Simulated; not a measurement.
Consider the following.

IrC in space group P-6m2 (No. 187; Ir on 1a, C on 1d), a = b = 3.016 Å, c = 2.643 Å, α = β = 90.00°, γ = 120.00°.

This is the PBEsol-relaxed structure.

Question: All from PBEsol in a plane-wave PAW code, unless another level is named. Predict the electronic character.

Answer: metallic (no gap).

Question: Predict the density of states at the Fermi level.

Answer: 0.69 states/eV per atom (mean over ±0.08 eV).

Question: Give the formation energy from the elements (no fitted shifts).

Answer: 1.17 eV/atom.

Question: And the gap with spin–orbit coupling?

Answer: none (metallic).

The start of the workflow was typed in or built on a structure type; neither database checked (COD, Materials Project) lists it. Whether it is the stable phase at ambient conditions was not checked. The PBEsol relaxation kept the symmetry of its start. At this level the phase is dynamically unstable (imaginary phonons). No spin polarisation was allowed. Its formation energy is positive at this level, so the cell may be metastable or incomplete. The references are the lowest solids computed at this level, not always the standard phases. Scalar-relativistic: spin–orbit coupling is off unless named, which matters more the heavier the elements.

Potentials: the earlier of the program's two PAW sets. The files were generated under PBE; for other functionals the program regenerates the frozen cores, and for LDA and PBEsol the local potential too.
